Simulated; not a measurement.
Consider the following.

SiB2Os2:
```cif
data_B4Os4Si2
_chemical_formula_sum 'Si2 Os4 B4'
_space_group_name_H-M_alt 'Cmmm'
_space_group_IT_number 65
_space_group_name_Hall '-C 2 2'
_cell_length_a 2.90959
_cell_length_b 13.10156
_cell_length_c 2.81072
_cell_angle_alpha 90.000
_cell_angle_beta 90.000
_cell_angle_gamma 90.000
loop_
_atom_site_label
_atom_site_type_symbol
_atom_site_symmetry_multiplicity
_atom_site_Wyckoff_symbol
_atom_site_fract_x
_atom_site_fract_y
_atom_site_fract_z
_atom_site_occupancy
Si1 Si 2 a 0.00000 0.00000 0.00000 1
Os1 Os 4 j 0.50000 0.13332 0.50000 1
B1 B 4 i 0.00000 0.21254 0.00000 1
```
(The calculation used a cell of 5 atoms; values per cell refer to that cell.)

This is the PBE-relaxed structure.

Q: All from PBE (plane waves, PAW), unless another level is named. Estimate the electronic character.

A: metallic (no gap).

Q: What about the formation energy from the elements (no fitted shifts)?

A: 0.18 eV/atom.

Q: Predict the density of states at the Fermi level.

A: 0.36 states/eV per atom (mean over ±0.08 eV).

The start of the workflow was typed in or built on a structure type; neither database checked (COD, Materials Project) lists it. Its standing as an ambient phase is unchecked. The PBE relaxation kept the symmetry of its start; its stability against distortions is not shown here. The run is not spin-polarised. Its formation energy is positive at this level, so the cell may be metastable or incomplete. The references are the lowest solids computed at this level, not always the standard phases. Scalar-relativistic: spin–orbit coupling is off unless named, which matters more the heavier the elements.

Potentials: the earlier of the program's two PAW sets.
